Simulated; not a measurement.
The relaxed structure here is a generated cell of Ag: the first start was made by placing the elements on the sites of a structure type, and the end was not matched to a known phase here, so it may be hypothetical. Known forms of Ag include space group No. 225.

One stationary structure of Ag. Space group I4₁/amd (No. 141), AFLOW prototype A_tI4_141_a (A5, as in Sn). Method: PBE (plane waves to 420 eV, PAW, scalar-relativistic).

```cif
data_Ag4
_chemical_formula_sum 'Ag4'
_space_group_name_H-M_alt 'I41/amd :1'
_space_group_IT_number 141
_space_group_name_Hall 'I 4bw 2bw -1bw'
_cell_length_a 5.32476
_cell_length_b 5.32476
_cell_length_c 2.78878
_cell_angle_alpha 90.000
_cell_angle_beta 90.000
_cell_angle_gamma 90.000
loop_
_atom_site_label
_atom_site_type_symbol
_atom_site_symmetry_multiplicity
_atom_site_Wyckoff_symbol
_atom_site_fract_x
_atom_site_fract_y
_atom_site_fract_z
_atom_site_occupancy
Ag1 Ag 4 a 0.00000 0.00000 0.00000 1
```
(The calculation used a cell of 2 atoms; values per cell refer to that cell.)

For Ag, the volume per atom is 19.77 Å³. The band gap comes out as no gap (metallic) and the density of states at the Fermi level is about 0.28 states/eV/atom (0.05 eV Fermi–Dirac broadening, 19×19×19 k-mesh). The shortest distances is Ag–Ag 2.75 Å and the k-mesh is 19×19×19.

No spin polarisation in the result.

The run could not lower the symmetry of its start; a shaken copy of this end point relaxes with PBE to Fm-3m (No. 225), 0.24 eV/atom lower.
